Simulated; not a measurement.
Relaxed Mg$_{2}$Sn (antifluorite type, space group Fm-3m):

```xyz
3
Lattice="0.0000 3.3730 3.3730 3.3730 0.0000 3.3730 3.3730 3.3730 0.0000" Properties=species:S:1:pos:R:3 pbc="T T T"
Sn     0.0000     0.0000     0.0000
Mg     1.6865     1.6865     1.6865
Mg     5.0595     5.0595     5.0595
```

Computed with PBEsol (plane waves to 420 eV, PAW, scalar-relativistic). k mesh 10×10×10 (Γ-centred), Fermi-Dirac smearing 0.05 eV. With partly filled bands, energies and forces of such displacements shift with the k mesh and the smearing. At this level the bands of Mg2Sn touch or barely overlap; measurements give the solid a gap. Mg2Sn was relaxed with its symmetry unable to fall.

One atom of the cell was then moved (with its periodic images), all else fixed, and the forces (eV/Å) came out as:

```json
[
 {"atom": "Sn1", "Fx": "-2.207", "Fy": "0.000", "Fz": "0.000"},
 {"atom": "Mg2", "Fx": "1.104", "Fy": "0.000", "Fz": "0.000"},
 {"atom": "Mg3", "Fx": "1.104", "Fy": "0.000", "Fz": "0.000"}
]
```

Problem. Which atom was moved, and by which vector (Å)?

Solution. Sn1, by (0.53, 0.00, 0.00), 0.53 Å in all.

(A displaced cell: forces are minus the slopes of the energy, force constants its curvatures, and phonons follow from these.)
